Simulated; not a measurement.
Relaxed AlNi (CsCl type):

```yaml
crystal:
  lattice:
    - [2.86332, 0.00000, 0.00000]
    - [0.00000, 2.86332, 0.00000]
    - [0.00000, 0.00000, 2.86332]
  atoms:
    - { symbol: Al, position: [0.00000, 0.00000, 0.00000] }
    - { symbol: Ni, position: [0.50000, 0.50000, 0.50000] }
```

Level of theory: r2SCAN (plane waves to 500 eV, PAW, scalar-relativistic). k mesh 13×13×13 (Γ-centred), Fermi-Dirac smearing 0.05 eV. With partly filled bands, energies and forces of such displacements shift with the k mesh and the smearing. AlNi is run without spin polarisation. AlNi was relaxed with its symmetry unable to fall. The PAW data are the program's earlier set.

One atom of the cell was then moved (with its periodic images), all else fixed, and the forces (eV/Å) came out as:

```json
[
 {"atom": "Al1", "Fx": "1.905", "Fy": "0.000", "Fz": "0.000"},
 {"atom": "Ni2", "Fx": "-1.905", "Fy": "0.000", "Fz": "0.000"}
]
```

With two atoms only their relative shift counts; take Ni2 as fixed.

**Question.** By which vector (Å) was Al1 moved? Give the shortest one that fits the forces.

**Answer.** Al1, by (-0.30, 0.00, 0.00), 0.30 Å in all.

(For displaced atoms, the force is minus the slope of the energy, and its curvature is a force constant, which sets phonon frequencies.)
